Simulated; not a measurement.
AlRh:
```
AlRh
1.0
    2.97153     0.00000     0.00000
    0.00000     2.97153     0.00000
    0.00000     0.00000     2.97153
Al Rh
1 1
Direct
  0.50000   0.50000   0.50000
  0.00000   0.00000   0.00000
```

Relaxed with PBEsol. Special points in fractions of this cell's reciprocal vectors: Γ (0.000, 0.000, 0.000); X (0.000, 0.500, 0.000); M (0.500, 0.500, 0.000); R (0.500, 0.500, 0.500).

**Question.** List the band energies nearest the Fermi level at these points for DFT-PBEsol with spin–orbit coupling with PAW potentials.

**Answer.** In eV from the Fermi level; about four levels below and three above (degenerate sets whole), none deeper than 8.9 eV; points with the same levels are listed once.

```tsv
k	below	above
Γ	-1.84 -1.84 -1.84 -1.84 -1.59 -1.59	4.81 4.81 5.11 5.11 5.11 5.11
X	-3.22 -3.22 -1.54 -1.54	0.26 0.26 6.58 6.58
M	-2.51 -2.51 -0.59 -0.59	3.43 3.43 4.43 4.43
R	-0.51 -0.51 -0.51 -0.51	1.78 1.78 2.41 2.41
```

Space group Pm-3m (CsCl type). A made-up cell: these elements were put on the sites of a structure type; the Crystallography Open Database copy checked does not list it. Whether it is the stable phase at ambient conditions was not checked. The PBEsol relaxation kept the symmetry of its start; of distortions, only those at the zone centre were tested. No spin polarisation was allowed.

Potentials: the earlier of the program's two PAW sets. The files were generated under PBE; for other functionals the program regenerates the frozen cores, and for LDA and PBEsol the local potential too.
